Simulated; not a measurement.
GeO₂ (rutile, space group No. 136) at seven volumes, the unnamed program at the PBEsol level (PAW), shape and atoms relaxed at each. One row is withheld.

| V (Å³/atom) | P (GPa) | gap on the k-mesh (eV) |
|---|---|---|
| 8.577 | 27.19 | 2.82 |
| 8.860 | 16.37 | 2.35 |
| 9.142 | ? | ? |
| 9.425 | 0.00 | 1.57 |
| 9.708 | -5.97 | 1.25 |
| 9.991 | -10.67 | 1.00 |
| 10.273 | -14.20 | 0.81 |

Fit the shown pressures and predict the withheld one.

P = (3/2)B₀(x^(7/2) − x^(5/2))[1 + (3/4)(B′ − 4)(x − 1)] with x = (V₀/V)^(2/3). Least squares on the six rows gives V₀ = 9.425 Å³/atom, B₀ = 217 GPa, B′ = 6.16. At V = 9.142, x = 1.0205 and P = 7.27 GPa. The run itself gave 7.39 GPa.

Do the same for the gap.

A parabola in y = ln(V/V₀) gives E_g = 1.56 + (-11.0)y + (25)y² eV; at y = -0.0305 that is 1.92 eV. The run gave 1.93 eV.

Space group P4_2/mnm (rutile). Symmetry was held in the PBEsol relaxation; of distortions, only those at the zone centre were tested, and only at the zero-pressure volume. Under strong compression rutile GeO₂ tends to distort to the CaCl₂ type, which the held symmetry rules out here. Scalar-relativistic: spin–orbit coupling is off unless named, which matters more the heavier the elements.

Potentials: the later of the program's two PAW sets.
